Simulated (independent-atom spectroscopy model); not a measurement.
# Angle-resolved photoemission from 0.9 nm Be on SiC

Model calculation of the angle-resolved photoelectron peak ratio of a uniform film on a substrate, with effective attenuation lengths from TPP-2M inelastic mean free paths (nominal band gaps) corrected for elastic scattering by the single-scattering albedo, Dirac-Hartree-Slater cross sections, magic-angle geometry in the dipole approximation. Angles are from the surface normal. Film Be (1.82 g/cm³) on SiC (3.21 g/cm³), photon energy 5414.7 eV, peaks Be 1s (film) and Si 1s (substrate).

Attenuation lengths: 9.57 nm for the film peak in the film, 6.84 nm for the substrate peak in the film and 5.94 nm in the substrate.

The ratio is R = R∞·[1 − exp(−d/(L_f cos θ))]/exp(−d/(L_s cos θ)), with L_f and L_s the first two lengths and R∞ = 0.02173 the ratio of the bulk signals, which holds the third.

| emission angle (°) | film/substrate ratio |
| --- | --- |
| 0 | 0.00223 |
| 10 | 0.00226 |
| 20 | 0.00238 |
| 30 | 0.00260 |
| 40 | 0.00298 |
| 45 | 0.00326 |
| 50 | 0.00363 |
| 55 | 0.00413 |
